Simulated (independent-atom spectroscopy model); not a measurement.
Ion backscattering of Ta₂Pt₃Se₈

Material: Ta₂Pt₃Se₈, density 8.583 g/cm³ (from a DFT-relaxed cell). Simulated ion backscattering from a thin film (Rutherford cross sections with L'Ecuyer screening, mean atomic weights, no energy loss or resonances); ideal resolution, and atoms about as light as the ion give no peak.

Input settings:

```yaml
task: "rbs"
elements: ["Ta", "Pt", "Se"]
counts: [2, 3, 8]
density: 8.583   # g/cm^3
ion: "He"
ion_energy: 1.5   # MeV
scattering_angle: 170   # deg
```

Conditions: 1.5 MeV ⁴He ions, scattering angle 170°.

```
energy (keV)  assignment  relative intensity  kinematic factor  cross section (b/sr)
        1226          Se                51.2            0.8176                  2.67
        1374          Ta                58.5            0.9159                  12.2
        1383          Pt               100.0            0.9218                  13.9
```
